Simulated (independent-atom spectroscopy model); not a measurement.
EuSbO₄: ion backscattering

Material: EuSbO₄, density 7.228 g/cm³ (from a DFT-relaxed cell). Calculated for a thin film: kinematic factor at the mean atomic weight, Rutherford cross section in the laboratory frame with L'Ecuyer screening, area = atoms × cross section. Energy loss, isotope splitting and nuclear resonances are left out, resolution is ideal, and atoms about as light as the ion give no peak.

Input settings:

```yaml
task: "rbs"
elements: ["Eu", "Sb", "O"]
counts: [1, 1, 4]
density: 7.228   # g/cm^3
ion: "Li"
ion_energy: 3.0   # MeV
scattering_angle: 170   # deg
```

Conditions: 3 MeV ⁷Li ions, scattering angle 170°.

| energy (keV) | assignment | relative intensity | kinematic factor | cross section (b/sr) |
| --- | --- | --- | --- | --- |
| 463 | O | 4.3 | 0.1544 | 0.0552 |
| 2386 | Sb | 65.6 | 0.7953 | 3.37 |
| 2497 | Eu | 100.0 | 0.8324 | 5.13 |

Q: How do the shares of the listed intensity compare with the atomic fractions?

A: Eu: 58.9 % of the intensity, 16.7 % of the atoms; Sb: 38.6 % of the intensity, 16.7 % of the atoms; O: 2.5 % of the intensity, 66.7 % of the atoms. The Rutherford cross section grows roughly as Z².
